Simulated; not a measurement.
Theory: DFT PBE, scalar-relativistic, plane waves, PAW. Settings: cutoff 420 eV, Γ-centred meshes no coarser than 0.19 Å⁻¹ for metals and 0.3 Å⁻¹ for insulators (2π included), Gaussian smearing.

These are static lattice energies at zero pressure. The comparison covers the computed candidates alone. The k mesh leaves about 4 meV/atom of noise in metals. Spin–orbit coupling is left out. No run is spin-polarised.

3 distinct structures were compared, and only named types are asked about.

Question: Which is lower for Ca3Os, the Ni3Sn (D0_19) or the Li3N structure, and by how much?

Answer: The Ni3Sn (D0_19) structure, by 30 meV/atom. It takes 26.4 Å³/atom against 33.6.

Run times: 5 of the runs behind this (PBE cell relaxation) took 10 s to 2.6 min of wall time each (median 59 s), on one thread of Arm Neoverse V1 (where recorded). Some hosts were shared, and the program was a development build.
